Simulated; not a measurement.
Input:

Cs2O2:
```
CELL_PARAMETERS angstrom
     -2.15713     3.22994     3.77381
      2.15713    -3.22994     3.77381
      2.15713     3.22994    -3.77381
ATOMIC_POSITIONS crystal
  Cs 0.25411 0.25411 0.00000
  Cs 0.74589 0.74589 0.00000
  O  0.61585 0.00000 0.61585
  O  0.38415 0.00000 0.38415
```

This is the r²SCAN-relaxed structure.

Question: All from DFT-r²SCAN with PAW potentials, unless another level is named. Predict the Bader charges.

Answer: Cs +0.81, O -0.81 e.

Space group Immm. The workflow started from a Materials Project entry (that database holds measured and hypothetical structures alike); the Crystallography Open Database copy checked does not list it. Its standing as an ambient phase is unchecked. The r²SCAN relaxation kept the symmetry of its start; whether a distortion lowers the energy is not shown. Scalar-relativistic: spin–orbit coupling is off unless named, which matters more the heavier the elements.

Potentials: the later of the program's two PAW sets.
